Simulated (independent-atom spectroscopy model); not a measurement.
**X-ray reflectivity of Al₂O₃ / MgO**

Model calculation of the specular X-ray reflectivity by Parratt recursion with Névot-Croce roughness and Henke factors; no beam divergence or background; θ is the grazing angle of incidence, not 2θ. Photon energy 8047.8 eV; layers from the top.

| layer | density (g/cm³) | thickness (nm) | roughness of its top (nm) |
| --- | --- | --- | --- |
| Al₂O₃ | 3.91 | 3.9 | 0.18 |
| MgO | 3.58 | substrate | 0.97 |

```
θ (°)  log₁₀ R
  0.1     0.00
 0.15    -0.01
  0.2    -0.01
 0.25    -0.02
  0.3    -0.70
 0.35    -1.19
  0.4    -1.51
 0.45    -1.76
  0.5    -1.98
 0.55    -2.17
  0.6    -2.34
 0.65    -2.50
  0.7    -2.65
 0.75    -2.79
  0.8    -2.93
 0.85    -3.05
  0.9    -3.17
 0.95    -3.28
    1    -3.39
 1.05    -3.48
  1.1    -3.57
 1.15    -3.65
  1.2    -3.73
 1.25    -3.80
  1.3    -3.87
 1.35    -3.94
  1.4    -4.00
 1.45    -4.07
  1.5    -4.13
 1.55    -4.19
  1.6    -4.25
 1.65    -4.31
  1.7    -4.37
 1.75    -4.42
  1.8    -4.48
 1.85    -4.53
  1.9    -4.59
 1.95    -4.64
    2    -4.69
 2.05    -4.74
  2.1    -4.79
 2.15    -4.83
  2.2    -4.88
 2.25    -4.93
  2.3    -4.97
 2.35    -5.01
  2.4    -5.06
 2.45    -5.10
  2.5    -5.14
 2.55    -5.18
  2.6    -5.23
 2.65    -5.27
  2.7    -5.31
 2.75    -5.35
  2.8    -5.39
 2.85    -5.42
  2.9    -5.46
 2.95    -5.50
    3    -5.54
 3.05    -5.58
```

The reflectivity stays below one half from 0.3° on. Away from its ends the grid shows no minima deeper than 0.02 in log₁₀ R, and log₁₀ R is -5.6 at 3.05°.
